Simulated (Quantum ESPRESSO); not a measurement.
## How field gradients follow strain in LiY(BH₄)₄ (P-42m)

```xyz
22
Lattice="6.2792 0.0000 0.0000 0.0000 6.2792 0.0000 0.0000 0.0000 6.3333" Properties=species:S:1:pos:R:3 pbc="T T T"
Li     0.0000     0.0000     3.1666
Y      3.1396     3.1396     3.1666
B      4.6739     4.6739     1.9576
B      4.6739     1.6053     4.3756
B      1.6053     1.6053     1.9576
B      1.6053     4.6739     4.3756
H      4.7798     4.7798     3.1931
H      4.7798     1.4994     3.1401
H      1.4994     1.4994     3.1931
H      1.4994     4.7798     3.1401
H      5.4193     5.4193     1.3671
H      5.4193     0.8599     4.9661
H      0.8599     0.8599     1.3671
H      0.8599     5.4193     4.9661
H      4.9132     3.4914     1.6893
H      3.4914     1.3660     4.6440
H      1.3660     2.7878     1.6893
H      2.7878     4.9132     4.6440
H      4.9132     2.7878     4.6440
H      3.4914     4.9132     1.6893
H      1.3660     3.4914     4.6440
H      2.7878     1.3660     1.6893
```
The cell was made here from a computed Materials Project entry: atoms relaxed in the unchanged cell (PBE without dispersion, pw.x of a modified build of Quantum ESPRESSO, symmetry kept). The parent is LiY(BH4)4 in P-42m; whether this form has been observed was not checked. Stability against distortions was not tested. The layers lie 2.7 Å apart; this gap hangs on dispersion, and neither it nor the stacking was checked against the measured crystal. The run has no spin polarisation.

The last row's change in full: strained by +2 % along the unique axis and by -1 % across it, atoms relaxed (PBE, pw.x of Quantum ESPRESSO); the other rows go along the same path.

Method: field gradients by the PAW reconstruction of the field gradient on a scalar-relativistic PBE ground state (Quantum ESPRESSO, JTH datasets), 30 Ha, k-mesh 4×4×4 through Γ. Values are those of the named site's first atom. Cores are frozen. Against all-electron runs on small test molecules, this scheme's |Vzz| missed by +6 % on Li, +19 % on B, −3 to +1 % on H. Y had no test against all-electron runs. Static lattice: thermal averaging is not included.

```csv
axial strain (%),Vzz Y (a.u.),Vzz B (a.u.)
-2,0.545,-0.079
0,0.503,-0.082
+2,0.457,-0.085
```
